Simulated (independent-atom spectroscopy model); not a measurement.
# Microprobe k-ratios of FeSb₂

Material: FeSb₂, density 8.155 g/cm³ (from a cell in the Crystallography Open Database). k-ratios are calculated against notional pure-element standards by Monte Carlo with 8000 tracks; absorption is included, secondary fluorescence is not, and H to Be give no line.

Beam 25 keV at normal incidence, take-off angle 52.5°.

```
 line  mass share (%)  k-ratio  k / mass fraction  escaping fraction  mean depth (nm)
Fe Kα            18.7    0.181               0.97               0.84              440
Sb Lα            81.3    0.797               0.98               0.83              480
```

Run: 1.1 s of CPU time on 1 thread of Intel(R) Xeon(R) Processor @ 2.60GHz (shared host), peak memory 0.87 GiB. The time includes the standards where they had not yet been cached.
